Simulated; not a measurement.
These are results of an electronic-structure code, DFT PBE, scalar-relativistic, plane waves, PAW, not measurements. All cells share a 420 eV cutoff and Γ-centred k meshes spaced at most about 0.3 Å⁻¹ (about 0.25 or finer for metals, 2π included). Collinear spin in cells that started with moments and kept them past the coarse steps, no spin elsewhere.

Each of these unrelaxed guesses is relaxed in cell and atoms within its symmetry. A guess keeps its type if space group and coordination stay and the shape of the cell changes little (axis ratios within about 15 %, angles within 6°); the volume may change.

1. Y4Pd

```
CELL_PARAMETERS angstrom
-2.93207 2.93207 3.74390
2.93207 -2.93207 3.74390
2.93207 2.93207 -3.74390
ATOMIC_POSITIONS crystal
Y 0.50000 0.50000 0.50000
Y 0.00000 0.00000 0.50000
Y 0.50000 0.00000 0.00000
Y 0.00000 0.50000 0.00000
Pd 0.00000 0.00000 0.00000
```

2. Zn3BH4

```
CELL_PARAMETERS angstrom
4.59033 0.00000 0.00000
-2.29516 3.97534 0.00000
0.00000 0.00000 5.27498
ATOMIC_POSITIONS crystal
Zn 0.48114 0.51886 0.38797
Zn 0.48114 0.96227 0.38797
Zn 0.03773 0.51886 0.38797
B 0.66667 0.33333 0.52901
H 0.10223 0.89777 0.55186
H 0.10223 0.20446 0.55186
H 0.79554 0.89777 0.55186
H 0.66667 0.33333 0.21865
```

3. CdCl3

```
CELL_PARAMETERS angstrom
2.54296 1.46818 5.59698
-2.54296 1.46818 5.59698
0.00000 -2.93636 5.59698
ATOMIC_POSITIONS crystal
Cd 0.00000 0.00000 0.00000
Cl 0.21883 0.21883 0.21883
Cl 0.78117 0.78117 0.78117
Cl 0.50000 0.50000 0.50000
```

4. CuF2 (collinear spin from parallel moments)

```
CELL_PARAMETERS angstrom
3.55915 0.00000 0.00000
-1.77957 3.08231 0.00000
0.00000 0.00000 3.96233
ATOMIC_POSITIONS crystal
Cu 0.00000 0.00000 0.50000
F 0.33333 0.66667 0.50000
F 0.66667 0.33333 0.50000
```

Q: Which guesses survive the relaxation?

A: Guess 4 keeps its type.

```json
{"guess": "1", "kept": "no", "start group": "I4/mmm", "end group": "Im-3m", "V start (Å³/atom)": "25.7", "V end": "31.7", "b/a and c/a, end over start": "-", "nearest neighbours start": "Pd 8, Y 6", "nearest neighbours end": "Pd 8, Y 2"}
{"guess": "2", "kept": "no", "start group": "P3m1", "end group": "P3m1", "V start (Å³/atom)": "12.0", "V end": "12.1", "b/a and c/a, end over start": "1.00, 0.59", "nearest neighbours start": "B 4, H 2/4, Zn 4", "nearest neighbours end": "B 1, H 1/2, Zn 4"}
{"guess": "3", "kept": "no", "start group": "R-3m", "end group": "R-3m", "V start (Å³/atom)": "31.3", "V end": "31.7", "b/a and c/a, end over start": "1.00, 2.45", "nearest neighbours start": "Cd 8, Cl 6/9", "nearest neighbours end": "Cd 6, Cl 3/12"}
{"guess": "4", "kept": "yes", "start group": "P6/mmm", "end group": "P6/mmm", "V start (Å³/atom)": "14.5", "V end": "18.2", "b/a and c/a, end over start": "1.00, 1.07", "nearest neighbours start": "Cu 6, F 6", "nearest neighbours end": "Cu 6, F 6"}
```

Neighbours count within 15 % of an atom's shortest distance; end groups are read at 0.02 Å (0.05 Å in metals).

No dispersion correction is applied, so the spacing and binding between layers, chains or molecules are poorly described (Zn3BH4 P3m1, CdCl3 R-3m, CuF2 P6/mmm). In such compounds of Cu a zero gap at this level may well be an artefact, since no Hubbard U is applied. In CdCl3 R-3m an odd number of electrons in the primitive cell allows no gap without spin; a larger cell or a magnetic state could open one. A magnetic state wasn't ruled out in cells without spin, among them Zn3BH4 P3m1, CdCl3 R-3m. Another magnetic order may lie lower. Cells relaxed within their symmetry can be saddle points.

In counts of neighbours, a slash parts the counts of unlike sites.

Time and hardware: 4 of the runs behind this (PBE cell relaxation; inputs of 3 to 8 atoms) needed 9.5 s to 2.5 min of wall time each, on one thread of AMD EPYC 9R45 (Zen 5) or Intel Xeon Platinum 8488C (Sapphire Rapids). Launch command: `dft run input.yaml --threads 1 --pin off --max-ram 2560MiB --backend cpu --events-out ev --progress --plain --runs-dir out`. The hosts were shared, so the times are rough. The program was a development build.
